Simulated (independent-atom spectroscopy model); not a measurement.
X-ray reflectivity of Ni / Cu / WS₂ / SrTiO₃ / SiO₂

Model calculation of the specular X-ray reflectivity by Parratt recursion with Névot-Croce roughness and Henke factors; no beam divergence or background; θ is the grazing angle of incidence, not 2θ. Photon energy 8047.8 eV; layers from the top.

```tsv
layer	density (g/cm³)	thickness (nm)	roughness of its top (nm)
Ni	8.17	32.6	0.74
Cu	8.74	3.43	0.83
WS₂	6.72	4.82	0.25
SrTiO₃	4.88	14.6	0.83
SiO₂	2.2	substrate	0.68
```

```
θ (°)  log₁₀ R
 0.07     0.00
 0.09     0.00
 0.11    -0.01
 0.13    -0.01
 0.15    -0.01
 0.17    -0.01
 0.19    -0.01
 0.21    -0.01
 0.23    -0.01
 0.25    -0.02
 0.27    -0.02
 0.29    -0.02
 0.31    -0.03
 0.33    -0.03
 0.35    -0.04
 0.37    -0.07
 0.39    -0.29
 0.41    -0.54
 0.43    -0.77
 0.45    -1.33
 0.47    -1.07
 0.49    -1.23
 0.51    -1.43
 0.53    -1.99
 0.55    -1.57
 0.57    -1.42
 0.59    -1.83
 0.61    -2.34
 0.63    -2.00
 0.65    -2.08
 0.67    -2.12
 0.69    -2.01
 0.71    -2.30
 0.73    -3.23
 0.75    -2.37
 0.77    -2.12
 0.79    -2.35
 0.81    -2.95
 0.83    -3.02
 0.85    -2.90
 0.87    -2.80
 0.89    -2.60
 0.91    -2.64
 0.93    -3.20
 0.95    -3.93
 0.97    -2.87
 0.99    -2.71
 1.01    -2.98
 1.03    -3.70
 1.05    -3.73
```

The reflectivity stays below one half from 0.41° on. Away from its ends the grid shows 7 minima deeper than 0.02 in log₁₀ R, and log₁₀ R is -3.7 at 1.05°. Above the critical angle this step would barely resolve the fastest fringes.
